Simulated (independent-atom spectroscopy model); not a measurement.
**DyBRh₃: ion backscattering**

Material: DyBRh₃, density 11.055 g/cm³ (from a cell in the Crystallography Open Database). Calculated for a thin film: kinematic factor at the mean atomic weight, Rutherford cross section in the laboratory frame with L'Ecuyer screening, area = atoms × cross section. Energy loss, isotope splitting and nuclear resonances are left out, resolution is ideal, and atoms about as light as the ion give no peak.

Conditions: 0.3 MeV ¹H ions, scattering angle 170°.

```csv
energy (keV),assignment,relative intensity,kinematic factor,cross section (b/sr)
207.0,B,0.41,0.6901,0.359
288.6,Rh,100.0,0.9619,28.8
292.7,Dy,70.4,0.9757,60.9
```

**Question.** How do the shares of the listed intensity compare with the atomic fractions?

**Answer.** Rh: 58.5 % of the intensity, 60.0 % of the atoms; Dy: 41.2 % of the intensity, 20.0 % of the atoms; B: 0.2 % of the intensity, 20.0 % of the atoms. The Rutherford cross section grows roughly as Z².
